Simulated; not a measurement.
Here is the system:

TlCl (CsCl type, Pm-3m), a = 3.830 Å, b = 3.830 Å, c = 3.830 Å, α = 90.00°, β = 90.00°, γ = 90.00°.

This is the r²SCAN+D4-relaxed structure.

**Question.** All from r²SCAN+D4 (plane waves, PAW), unless another level is named. Predict the electron effective mass with spin–orbit coupling.

**Answer.** 0.33 mₑ (isotropic).

**Question.** What about the formation energy from the elements (no fitted shifts)?

**Answer.** -1.14 eV/atom.

**Question.** Predict the hole effective mass.

**Answer.** 0.29, 0.59, 0.59 mₑ (principal values).

**Question.** And the gap with spin–orbit coupling?

**Answer.** 1.93 eV.

**Question.** What about the valence-band maximum?

**Answer.** at X.

The cell was relaxed with r²SCAN+D4 under the symmetry of its start; phonons on a q-mesh show no instability. The references are the lowest solids computed at this level, not always the standard phases (solids in place of the gases). Scalar-relativistic: spin–orbit coupling is off unless named, which matters more the heavier the elements.

Potentials: the later of the program's two PAW sets.
